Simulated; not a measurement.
SeO$_{2}$ in space group P4_2/mbc (No. 135; Se on 8h, O on 8h, O on 8g), the unnamed program at the PBE level (PAW), all energies at zero smearing, with the estimated change up to a 700 eV cutoff added, with one set of potentials and settings (totals compare only within such a set). Cell of 24 atoms (8 Se, 16 O): -52808.650 eV.

```
element                            reference phase  E (eV/atom)
-------  -----------------------------------------  -----------
Se                     P3_121, 3 atoms in the cell   -5469.0798
O        C2/m, 4 atoms in the cell, spin-polarised    -565.0000
```

Formation energy per atom, worked out: (-52808.650 − 8×(-5469.0798) − 16×(-565.0000))/24 = -0.667 eV/atom (-64 kJ per mol of atoms), at 0 K, without zero-point energy or fitted corrections.

The workflow started from a Materials Project entry (that database holds measured and hypothetical structures alike); the Crystallography Open Database files this formula in space group No. 135, but the cells were not matched. Its standing as an ambient phase is unchecked. Symmetry was held in the PBE relaxation; its stability against distortions is not shown here. A crystal of weakly bound chains computed without a dispersion correction: the cell and the soft elastic constants depend strongly on that. The references are the lowest solids computed at this level, not always the standard phases (solids in place of the gases).

Potentials: the later of the program's two PAW sets.
